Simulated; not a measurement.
Mo2Cl2N:
```yaml
crystal:
  lattice:
    - [3.12221, 0.00000, 0.00000]
    - [-1.56111, 2.70392, 0.00000]
    - [0.00000, 0.00000, 38.00000]
  atoms:
    - { symbol: Cl, position: [0.00000, 0.00000, 0.42170] }
    - { symbol: Mo, position: [0.66667, 0.33333, 0.47043] }
    - { symbol: N, position: [0.00000, 0.00000, 0.50000] }
    - { symbol: Mo, position: [0.33333, 0.66667, 0.52957] }
    - { symbol: Cl, position: [0.00000, 0.00000, 0.57830] }
```
The layer is periodic in x and y and isolated along z.

Relaxed with r²SCAN+D4. Special points in fractions of this cell's reciprocal vectors: Γ (0.000, 0.000, 0.000); M (0.500, 0.000, 0.000); K (0.333, 0.333, 0.000).

**Question.** List the band energies nearest the Fermi level at these points for DFT-r²SCAN+D4 with PAW potentials.

**Answer.** In eV from the Fermi level; about four levels below and three above (degenerate sets whole), none deeper than 8.9 eV; points with the same levels are listed once.

| k | below | above |
|---|---|---|
| Γ | -1.18 -1.18 -0.80 -0.80 | 0.36 0.98 0.98 |
| M | -4.29 -4.02 -3.99 -0.17 | 0.39 0.50 0.62 |
| K | -5.94 -5.05 -2.35 -2.35 | 0.16 0.26 0.26 |

Space group P-3m1 (M2XT2 MXene (hcp sites)-type). The layer was typed in or built on a layer type; whether it exists free-standing was not checked. Symmetry was held in the r²SCAN+D4 relaxation; whether a distortion lowers the energy is not shown. The workflow began spin-polarised and lost its moments. Spin–orbit coupling is left out wherever it is not named.

Potentials: the later of the program's two PAW sets.
